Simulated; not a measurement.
An input:

Input:
```yaml
crystal:
  lattice:
    - [1.4692298751, -2.6625346676, 0.0]
    - [1.4692298751, 2.6625346676, 0.0]
    - [0.0, 0.0, 3.2628098012]
  atoms:
    - { symbol: B, position: [0.8440934666, 0.1559065334, 0.0900492922] }
    - { symbol: B, position: [0.6559065334, 0.3440934666, 0.5900492922] }
    - { symbol: B, position: [0.3440934666, 0.6559065334, 0.4099507078] }
    - { symbol: B, position: [0.1559065334, 0.8440934666, 0.9099507078] }
kpoints:
  mp_grid: { grid: [16, 16, 13] }
  band_path:
    path:
      - [[0.0, 0.0, 0.0], [-0.5, 0.5, 0.0], [-0.3261252913, 0.6738747087, 0.0]]  # Γ-Y-C_0
      - [[0.3261252913, 0.3261252913, 0.0], [0.0, 0.0, 0.0], [0.0, 0.0, 0.5], [0.3261252913, 0.3261252913, 0.5]]  # Σ_0-Γ-Z-A_0
      - [[-0.3261252913, 0.6738747087, 0.5], [-0.5, 0.5, 0.5], [-0.5, 0.5, 0.0]]  # E_0-T-Y
      - [[0.0, 0.0, 0.0], [0.0, 0.5, 0.0], [0.0, 0.5, 0.5], [0.0, 0.0, 0.5], [-0.5, 0.5, 0.5]]  # Γ-S-R-Z-T
    npoints: 10
basis: { xc_grid: 2 }
hamiltonian:
  xc: pbe
  pseudopotentials: { kind: paw }
scf:
  n_extra_bands: 8
  convergence: { dr2_threshold: 0.0000000001 }
  occupations: { method: gaussian, width: 0.05 }
checkpoint: { write: metal.run }
output:
  forces: true
  stress: true
  eigenvalues: true
  cutoff_correction: 700 eV
  dos:
    e_range: [-15.0, 12.0]
    de: 0.05
    nscf_kmesh: { grid: [24, 24, 19] }
    projected: { site_lists: { cell: [B] } }
```

Task: How many symmetry operations and irreducible k-points will the run report?

Result: 8 operations, 511 of 3328 k-points.

Task: With a cutoff of 420 eV, how many plane waves at Γ?

Result: 495.

It took around 40 core-seconds (rough) on shared server cores.

Space group Cmce. The start of the workflow was typed in or built on a structure type; neither database checked (COD, Materials Project) lists it. It is not the phase usual at ambient conditions (space group No. 166). The PBE relaxation kept the symmetry of its start; its stability against distortions is not shown here.

Potentials: the later of the program's two PAW sets.

The program is a plane-wave DFT code.
